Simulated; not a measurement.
CdTe:
```xyz
2
Lattice="0.0000 2.9986 2.9986 2.9986 0.0000 2.9986 2.9986 2.9986 0.0000" Properties=species:S:1:pos:R:3 pbc="T T T"
Te     0.0000     0.0000     0.0000
Cd     2.9986     2.9986     2.9986
```

This is the PBEsol-relaxed structure.

Question: All from the unnamed program at the PBEsol level (PAW), unless another level is named. Give the electronic character.

Answer: metallic (no gap).

Question: Predict the formation energy from the elements (no fitted shifts).

Answer: -0.26 eV/atom.

Question: And the density of states at the Fermi level?

Answer: 0.58 states/eV per atom (mean over ±0.08 eV).

Space group Fm-3m (rock salt). This is a known high-pressure phase of the composition, computed here at zero pressure and temperature. Symmetry was held in the PBEsol relaxation; of distortions, only those at the zone centre were tested. The references are the lowest solids computed at this level, not always the standard phases. Scalar-relativistic: spin–orbit coupling is off unless named, which matters more the heavier the elements.

Potentials: the later of the program's two PAW sets.
